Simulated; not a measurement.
Zr₃N₄ in space group I-43d (No. 220; N on 16c, Zr on 12a), DFT-r²SCAN with PAW potentials: ε∞ = 11.3, cell volume 155.57 Å³. Infrared-active transverse modes:

| ω_TO (cm⁻¹) | oscillator strength S_xx (e²/amu) |
|---|---|
| 126.5 | 0.0002100 |
| 257.0 | 3.681 |
| 343.7 | 2.920 |
| 393.7 | 3.554 |
| 494.3 | 0.006452 |

**Question.** Compute the static dielectric constant.

**Answer.** Each mode adds (4.921e7/V) S/ω²: 0.00, 17.62, 7.82, 7.25, 0.01. So ε0 = 44.0.

Symmetry was held in the r²SCAN relaxation; of distortions, only those at the zone centre were tested. No spin polarisation was allowed. Spin–orbit coupling is left out wherever it is not named.

Potentials: the later of the program's two PAW sets.
